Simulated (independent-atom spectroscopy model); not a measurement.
Li₂TiV₃O₈: X-ray fluorescence

Material: Li₂TiV₃O₈, density 3.739 g/cm³ (from a DFT-relaxed cell). Simulated primary fluorescence of a thick homogeneous sample (Sherman equation, xraylib cascade cross sections); no secondary enhancement or detector response. Only a fixed set of main lines is modelled (Kα, Kβ; from Sc Lℓ, Lη, Lα, Lβ1-4,6,15, Lγ1-3; from Gd Mα and Mβ, which are rough), and Siegbahn partners within 80 eV are merged at their weighted mean. Lines under 1 keV or 0.3 % are left out.

Conditions: 30 keV photons, incidence 30°, take-off 60° from the surface.

| energy (keV) | assignment | relative intensity | depth (μm) |
| --- | --- | --- | --- |
| 4.509 | Ti Kα1,2 | 19.2 | 23 |
| 4.932 | Ti Kβ1,3 | 3.2 | 29 |
| 4.950 | V Kα1,2 | 100.0 | 29 |
| 5.427 | V Kβ1,3 | 7.7 | 17 |

The depth is the 1/e sampling depth of each line in this geometry.

No peak is listed for Li, O: its lines are not excited, lie outside the range or fall under the cut.
